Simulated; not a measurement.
Formation energy of Li3Ac

The computed numbers are results of PBE, scalar-relativistic (no spin polarisation) in a plane-wave PAW code at 600 eV, Γ-centred 10×10×10 mesh, 0.05 eV Gaussian smearing. The datasets are the program's generated set soft_2.

The chain of runs began from a structure of the Materials Project database, expanded in volume; all values here are this work's own. Such entries can be computed or ordered models and not known phases.

Symmetry: I4/mmm, No. 139, tetragonal system. Conventional cell: a = 4.768 Å, b = 4.768 Å, c = 9.823 Å, α = 90.00°, β = 90.00°, γ = 90.00°. Ac (site symmetry 4/mmm) has 12 Li at 3.37 to 3.42 Å as nearest neighbours. Li (site symmetry -4m2) is surrounded by 8 Li at 3.37 to 3.42 Å and 4 Ac at 3.42 Å. Li (site symmetry 4/mmm) has 4 Ac at 3.37 Å and 8 Li at 3.42 Å as nearest neighbours. (Neighbours are counted to 15 % beyond the shortest distance.)

The elements were computed in their standard states with the same datasets, cutoff and functional (metals past bismuth relaxed, though not below 94.5 % of their measured volumes, the rest of the way estimated from pressure and bulk modulus). Absolute energies hang on the potentials; compare differences alone.

Energy of the relaxed cell (4 atoms, smearing extrapolated to zero): -16647.962 eV. Elements, in eV/atom: Ac -16034.583, Li -204.687.

Question: What is the formation energy?

Answer: [-16647.962 − (1 × -16034.583 + 3 × -204.687)] / 4 = 0.17 eV/atom, or 16 kJ per mole of atoms.

The value is for 0 K, without zero-point energy. A positive value means that this structure is unstable even against the elements at this level.

Spin–orbit coupling, which matters for such heavy elements, is left out.

Wall times with 4 atoms in the input, where recorded: PBE fixed-volume relaxation (6 runs), 28 to 50 s each; PBE single point, 77 s. They ran on 2 threads (processor not recorded). Launch command: `dft run input.yaml --threads 2 --pin off --max-ram 2662MiB --backend cpu --events-out ev --progress --plain --runs-dir out`. This isn't a like-for-like benchmark. The program was a development build.
